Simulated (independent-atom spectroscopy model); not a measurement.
Calculated: specular X-ray reflectivity by Parratt recursion with Névot-Croce roughness and Henke factors; no beam divergence or background; θ is the grazing angle of incidence, not 2θ. Photon energy 8047.8 eV (λ = 1.5406 Å).

Question: A film of HfO₂ lies on SrTiO₃ (density 5.12 g/cm³, roughness 0.67 nm). What thickness, density and surface roughness give this curve?

(θ (°), log₁₀ R): (0.100, -0.01), (0.150, -0.02), (0.200, -0.03), (0.250, -0.05), (0.300, -0.07), (0.350, -0.14), (0.400, -0.31), (0.450, -0.72), (0.500, -1.46), (0.550, -1.69), (0.600, -1.56), (0.650, -1.65), (0.700, -1.93), (0.750, -2.35), (0.800, -2.59), (0.850, -2.47), (0.900, -2.39), (0.950, -2.47), (1.000, -2.67), (1.050, -2.97), (1.100, -3.15), (1.150, -3.09), (1.200, -3.01), (1.250, -3.03), (1.300, -3.15), (1.350, -3.36), (1.400, -3.54), (1.450, -3.57), (1.500, -3.51), (1.550, -3.49), (1.600, -3.55), (1.650, -3.67), (1.700, -3.82), (1.750, -3.90), (1.800, -3.91), (1.850, -3.89), (1.900, -3.91), (1.950, -3.97), (2.000, -4.07), (2.050, -4.16), (2.100, -4.21), (2.150, -4.21), (2.200, -4.22), (2.250, -4.26), (2.300, -4.32), (2.350, -4.39), (2.400, -4.45), (2.450, -4.48), (2.500, -4.50), (2.550, -4.52), (2.600, -4.56), (2.650, -4.61), (2.700, -4.66), (2.750, -4.70), (2.800, -4.73), (2.850, -4.76), (2.900, -4.79), (2.950, -4.83), (3.000, -4.87), (3.050, -4.91)

Answer: The curve was made with thickness 13 nm, density 9.55 g/cm³ and roughness 0.14 nm. In a fit the fringe spacing fixes the thickness, the fringe contrast, and the critical angle where the film's is the higher one, the density, and the decay at high angle the roughness. Three successive clear minima on this grid, from 0.8° to 1.45°, give λ/(2Δsin θ) ≈ 14 nm without a refraction correction.
